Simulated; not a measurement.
Relaxed CdI2 (CdI2 type):

```xyz
3
Lattice="4.2465 0.0000 0.0000 -2.1233 3.6776 0.0000 0.0000 0.0000 6.8962" Properties=species:S:1:pos:R:3 pbc="T T T"
Cd     0.0000     0.0000     0.0000
I      0.0000     2.4517     1.7198
I      2.1233     1.2259     5.1764
```

Two-dimensional scan of atom 2 (I, nearest neighbour Cd at 2.995 Å; its periodic images, 4.2 Å or more away, move with it): u runs along (1.000, 0.000, 0.000), v along (0.000, 1.000, 0.000) (Cartesian). Cell and other atoms are fixed.

Method: r2SCAN+rVV10 (plane waves to 500 eV, PAW, scalar-relativistic). k mesh 7×7×4 (Γ-centred), Fermi-Dirac smearing 0.05 eV. The energy includes the smearing's −TS. Points where atoms come too close for the PAW data are left out (x in tables, blank in figures). CdI2 was relaxed with its symmetry unable to fall. Spin-orbit coupling is left out, though I is heavy. ΔE is measured from the undisplaced structure. Axes are in Å.

| ΔE (meV/cell) | u = -0.990 | u = -0.660 | u = -0.330 | u = 0.000 | u = 0.330 | u = 0.660 | u = 0.990 |
|---|---|---|---|---|---|---|---|
| v = -0.990 | 862 | 1142 | 1456 | 1594 | 1456 | 1142 | 862 |
| v = -0.660 | 485 | 448 | 482 | (withheld) | 482 | 448 | 485 |
| v = -0.330 | 484 | 236 | 121 | 92 | 121 | 236 | 484 |
| v = 0.000 | 880 | (withheld) | 75 | 0 | 75 | (withheld) | 880 |
| v = 0.330 | 1690 | 682 | 194 | 57 | 194 | 682 | 1690 |
| v = 0.660 | 2751 | 1156 | 401 | 194 | 401 | 1156 | 2751 |
| v = 0.990 | x | 1577 | 624 | 366 | 624 | 1577 | x |

Problem. Complete the blanks.

Solution. 
- v = -0.660, u = 0.000: 507
- v = 0.000, u = -0.660: 341
- v = 0.000, u = 0.660: 341

(For displaced atoms, the force is minus the slope of the energy, and its curvature is a force constant, which sets phonon frequencies.)
